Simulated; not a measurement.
A starting guess for Ta2BN:

```yaml
crystal:
  lattice:
    - [1.57961, 0.91199, 5.15897]
    - [-1.57961, 0.91199, 5.15897]
    - [0.00000, -1.82398, 5.15897]
  atoms:
    - { symbol: Ta, position: [0.75000, 0.75000, 0.75000] }
    - { symbol: Ta, position: [0.25000, 0.25000, 0.25000] }
    - { symbol: N, position: [0.50000, 0.50000, 0.50000] }
    - { symbol: B, position: [0.00000, 0.00000, 0.00000] }
```

Task: What pressure and largest force component does plane-wave PAW PBEsol find here?

Result: 1.0 GPa and 0.77 eV/Å.

Task: Cell and atoms are relaxed under the start's symmetry. What changes?

Result: The volume grows by 0.6 % and the energy changes by -9 meV/atom; space group R-3m. Structure at the end of this first relaxation, on a coarse k-mesh:
```yaml
crystal:
  lattice:
    - [1.58003, 0.91223, 5.18553]
    - [-1.58003, 0.91223, 5.18553]
    - [0.00000, -1.82446, 5.18553]
  atoms:
    - { symbol: Ta, position: [0.74739, 0.74739, 0.74739] }
    - { symbol: Ta, position: [0.25261, 0.25261, 0.25261] }
    - { symbol: N, position: [0.50000, 0.50000, 0.50000] }
    - { symbol: B, position: [0.00000, 0.00000, 0.00000] }
```

The start of the workflow was typed in or built on a structure type; neither database checked (COD, Materials Project) lists it. Whether it is the stable phase at ambient conditions was not checked. The cell was relaxed with PBEsol under the symmetry of its start; its stability against distortions is not shown here. No spin polarisation was allowed. Scalar-relativistic: spin–orbit coupling is off unless named, which matters more the heavier the elements.

Potentials: the earlier of the program's two PAW sets. The files were generated under PBE; for other functionals the program regenerates the frozen cores, and for LDA and PBEsol the local potential too.
